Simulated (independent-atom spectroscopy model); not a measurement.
Calculated: angle-resolved photoelectron peak ratio of a uniform film on a substrate, with effective attenuation lengths from TPP-2M inelastic mean free paths (nominal band gaps) corrected for elastic scattering by the single-scattering albedo, Dirac-Hartree-Slater cross sections, magic-angle geometry in the dipole approximation. Angles are from the surface normal. Film TiN (4.93 g/cm³) on SiC (3.21 g/cm³), photon energy 1486.7 eV, peaks Ti 2p3/2 (film) and C 1s (substrate).

Attenuation lengths: 1.68 nm for the film peak in the film, 1.92 nm for the substrate peak in the film and 2.32 nm in the substrate.

Question: The model is R = R∞·[1 − exp(−d/(L_f cos θ))]/exp(−d/(L_s cos θ)), with L_f and L_s the lengths of the film and substrate peaks in the film, and R∞ = 3.712 the ratio of the two bulk signals. How thick is the film?

```csv
emission angle (°),film/substrate ratio
0,4.78
10,4.88
20,5.22
30,5.87
40,7.07
45,8.02
50,9.38
55,11.4
```

Answer: d = 1.5 nm. At normal emission 1 − exp(−d/L_f) = 0.590 and exp(−d/L_s) = 0.458, which gives R ≈ 4.78.
